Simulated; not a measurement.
Input file of a DFT run on EuTe2 with the program:

```yaml
crystal:
  lattice:
    - [2.7111782757, 1.5652995073, 4.4196066627]
    - [-2.7111782757, 1.5652995073, 4.4196066627]
    - [0.0, -3.1305990146, 4.4196066627]
  atoms:
    - { symbol: Eu, position: [0.0, 0.0, 0.0], spin: 7.62 }
    - { symbol: Te, position: [0.2499171022, 0.2499171022, 0.2499171022] }
    - { symbol: Te, position: [0.7500828978, 0.7500828978, 0.7500828978] }
basis:
  ecutwfc: 420
  ecutrho_ratio: 4
kpoints:
  mp_grid: { grid: [8, 8, 8] }
  band_path:
    path:
      - [[0.0, 0.0, 0.0], [0.5, 0.5, 0.5], [0.74970828, 0.25029172, 0.5]]
      - [[0.5, -0.25029172, 0.25029172], [0.5, 0.0, 0.0], [0.0, 0.0, 0.0], [0.37514586, -0.37514586, 0.0]]
      - [[0.62485414, 0.0, 0.37514586], [0.5, 0.0, 0.5], [0.0, 0.0, 0.0]]
    npoints: 14
hamiltonian:
  xc: pbe
  hubbard: { sites: [{ species: Eu, l: f, u_eff: 6.0 }] }
scf:
  occupations: { method: gaussian, width: 0.05 }
  lower_state_search: "off"
  n_extra_bands: 18
output:
  forces: true
  stress: true
  eigenvalues: true
  populations: true
  hubbard: { sites: [{ species: Eu, l: f }] }
  dos: { projected: true, de: 0.02, nscf_kmesh: { grid: [12, 12, 12] } }
  bader: true
  write_density: true
  write_potential: true
  elf: true
  volumetric_format: npy
magnetization:
  spin_polarized: true
checkpoint:
  read: start.run
```

Launched as:
```sh
dft run input.yaml --threads 2 --pin off --max-ram 2662MiB --backend cpu --events-out ev --progress --plain --runs-dir out
```

The folder start.run holds the converged state of an earlier run on the same cell; the run starts from that state's density and uses only the symmetry operations that the state has.

The structure was built from a prototype; whether the compound forms in it isn't claimed.

Output, machine lines left out:

```
Eu: projections on atomic orbitals take those of the free atom [Kr 4d10] 4f7 5s2 5p6 5d0 6s2, of charge +0.00 (hamiltonian.pseudopotentials.projection_atoms); the dataset's partial waves leave at most 1.0e-3 of an orbital's norm unspanned inside its sphere
Te: projections on atomic orbitals take those of the free atom [Kr] 4d10 5s2 5p4, of charge +0.00 (hamiltonian.pseudopotentials.projection_atoms); the dataset's partial waves leave at most 7.8e-6 of an orbital's norm unspanned inside its sphere
scf.n_extra_bands = 18 over 25 filled bands (N_el = 49.0): the run solves 43 bands
Pseudopotentials: kind: paw
Pseudopotential: Eu, paw, valence charge 17, recommended cutoff 420 eV (normal), Eu.paw
Pseudopotential: Te, paw, valence charge 16, recommended cutoff 420 eV (normal), Te.paw
Crystal: 3 atoms, lattice volume = 112.536 Å³
Basis set: ecut = 420 eV, 2187 PW (Γ), exchange–correlation on 80×80×80 points (8 copies of the dense FFT grid, shifted against one another)
Bands: 43, of which v1, the nominal top of the filled ones, is band 25 counted from 1 (24 counted from 0)
Symmetry: 12 space group operations
Space group: R-3m (ITA 166), of the structure as read, at distance tolerance 4.8e-5 Å
Magnetic group: BNS 166.97 (UNI 1327), of the structure as read, at distance tolerance 4.8e-5 Å
k-points: 65 of 512
Initial density: read from a saved state, or passed on in memory by an earlier SCF of this step, an earlier step, the calling program or the single point that the run made first
Stability of the state it starts from, as read at its close in the collinear treatment: not read, because at the end of the SCF the Hubbard occupations were still held fixed (held_rows); its run was given moments
Starting moments: Σ|m| = 7.62 μB on 1 of 3 sites; this step starts from the density that it was given
Initial wavefunctions: pseudopotential atomic-orbital guess
Functional: x = pbe(κ = 0.804, μ = 0.21951), c = pbe(β = 0.06672)
iter 1 solved again at ethr=6.76e-8 eV; its pass at ethr=3.10e-3 eV (dr2=3.31e-5 eV) is discarded
```

```
SCF iter   1: F=—  HF=-22728.529844 eV  |F-HF|=—  |Δ(HF+E_count)|=         —  Δρ=5.92e-7 (↑5.92e-7 ↓1.96e-7)  dr2=3.85e-10  dr2_m=1.27e-10  M=7.305 μB ∫|m|=7.312 μB
SCF iter   2: F=-22728.529844 eV  HF=-22728.529844 eV  |F-HF|=8.37e-11  |Δ(HF+E_count)|=   1.18e-8  Δρ=3.52e-7 (↑3.52e-7 ↓6.06e-8)  dr2=1.17e-10  dr2_m=3.96e-11  M=7.305 μB ∫|m|=7.312 μB
```

```
SCF 1 converged in 2 iterations: F = -22728.529844 eV  dr2 = 1.17e-10
NSCF: frozen V_eff on 101 k-points
NSCF: frozen V_eff on 189 k-points
SCF converged after 2 iterations
Magnetization: 7.3046 μB (28.1523 up, 20.8477 down)
Absolute magnetization: 7.3124 μB (∫|ρ↑−ρ↓|, with the PAW one-centre terms)
Per-site moments (μB) at R_I (Å): [(6.92491, 1.36686), (0.09240, 1.36686), (0.09240, 1.36686)]
Free energy (F): -22728.529844 eV
E sigma→0 (E₀):  -22728.527236 eV
Entropy (-TS):   -0.005216 eV (-1.739 meV/atom)
Fermi energy:    7.577704 eV
--- Per-component energies (eV) ---
  E_band       = -604.716676
  E_kinetic    = 710.940861
  E_local      = -4969.631054  (includes V_loc(G=0)·N_el)
  E_nonlocal   = -142.095051
  E_hartree    = 2606.292380
  E_xc         = -424.767144
  E_vxc        = -409.728750  (∫ρ·V_xc dr)
  E_hubbard    = 0.209617  (on-site DFT+U / exact-exchange correction)
  E_vhub       = -20.434052  (the Hubbard potential's part of the band-sum identity)
  E_paw        = -15715.559443  (= ΣΔE_a)
  E_vpaw       = -986.353605  (= ΣTr[D̂ρ^β])
  E_aug_tail   = -0.000370  (compensation charges beyond the density's cutoff)
  E_ewald      = -4793.914423
  E_smearing   = -0.005216  (= −TS)
--- Forces (eV/Å), atoms counted from 1 ---
  atom   1  Eu     0.00000000     0.00000000     0.00000000
  atom   2  Te     0.00000000     0.00000000     0.00981292
  atom   3  Te     0.00000000     0.00000000    -0.00981292
--- Stress (GPa, compression-positive) ---
       -0.021453       0.000000       0.000000
        0.000000      -0.021453       0.000000
        0.000000       0.000000       0.042367
  P = ⅓ Tr σ = -0.0002 GPa (-0.002 kbar)
--- Löwdin populations: 3 sites ---
  site symbol       q [e]    m [muB]
     0     Eu     16.9848     7.0935
     1     Te     15.9753     0.1007
     2     Te     15.9753     0.1007
--- Bader charges: 3 sites ---
  site symbol  charge [e]  shift [e]    m [muB]
     0     Eu      1.3091     0.0000     6.9878
     1     Te     -0.6545     0.0000     0.1584
     2     Te     -0.6545     0.0000     0.1584
  estimated error of the sums over rays = 2.4e-4 e
--- Occupation matrices: 1 shell (run DFT+U table (all-electron-ortho-atomic); ε = 7.51e-3) ---
  Eu0 f_4F up     Tr n = 6.9398  λ = 0.963 0.993 0.993 0.993 0.999 0.999 0.999
  Eu0 f_4F dn     Tr n = 0.0112  λ = 0.001 0.001 0.001 0.001 0.001 0.001 0.004
```

In short (PBE+U): pressure 0.0 GPa, gap on the mesh zero (metallic), site spin moments Eu 6.92; Te 0.09 μB, largest force component 0.010 eV/Å.

Run time: 69 s on 2 threads of Arm Neoverse V1 (shared host), peak memory 1.5 GiB.

These numbers lack spin–orbit coupling. The run wasn't fully tested for a lower electronic state. Site moments are of spin, integrated over atomic spheres. The moments were started parallel, and the real magnetic order may be another.
